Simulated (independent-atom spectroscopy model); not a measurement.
KBaAsO₄: X-ray fluorescence

Material: KBaAsO₄, density 4.207 g/cm³ (from a DFT-relaxed cell). Calculated with the Sherman equation for a thick sample under monochromatic light: primary fluorescence only, ideal detector. Only a fixed set of main lines is modelled (Kα, Kβ; from Sc Lℓ, Lη, Lα, Lβ1-4,6,15, Lγ1-3; from Gd Mα and Mβ, which are rough), and Siegbahn partners within 80 eV are merged at their weighted mean. Lines under 1 keV or 0.3 % are left out.

Conditions: 15 keV photons, incidence 45°, take-off 45° from the surface.

| energy (keV) | assignment | relative intensity | depth (μm) |
| --- | --- | --- | --- |
| 3.313 | K Kα1,2 | 0.84 | 2.8 |
| 4.465 | Ba Lα1,2 | 3.5 | 4.4 |
| 4.827 | Ba Lβ1 | 2.4 | 5.2 |
| 4.897 | Ba Lβ3,4 | 1.3 | 5.4 |
| 5.157 | Ba Lβ2,15 | 0.76 | 6.0 |
| 5.531 | Ba Lγ1 | 0.32 | 4.3 |
| 10.532 | As Kα1,2 | 100.0 | 12 |
| 11.724 | As Kβ1,3 | 17.3 | 14 |
| 11.864 | As Kβ2 | 0.65 | 14 |

The depth is the 1/e sampling depth of each line in this geometry.

No peak is listed for O: its lines are not excited, lie outside the range or fall under the cut.
